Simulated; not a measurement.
HfC (NiAs type, P6_3/mmc) at seven volumes, LDA (plane waves, PAW), shape and atoms relaxed at each. One row is withheld.

```
V (Å³/atom)  P (GPa)
-----------  -------
10.849             ?
11.207         18.25
11.564          8.43
11.922          0.00
12.280         -7.24
12.637        -13.47
12.995        -18.82
```

### Question
Fit the shown pressures and predict the withheld one.

### Answer
Third-order Birch–Murnaghan: P = (3/2)B₀(x^(7/2) − x^(5/2))[1 + (3/4)(B′ − 4)(x − 1)] with x = (V₀/V)^(2/3). Least squares on the six rows gives V₀ = 11.922 Å³/atom, B₀ = 260.2 GPa, B′ = 4.07. At V = 10.849, x = 1.0649 and P = 29.74 GPa. The run itself gave 29.68 GPa.

The first step of the workflow began from a Materials Project structure, measured or hypothetical; the Crystallography Open Database copy checked does not list it. It is not the phase usual at ambient conditions (space group No. 225). The cell was relaxed with LDA under the symmetry of its start; its stability against distortions is not shown here. The run is not spin-polarised. Spin–orbit coupling is left out wherever it is not named.

Potentials: the later of the program's two PAW sets.
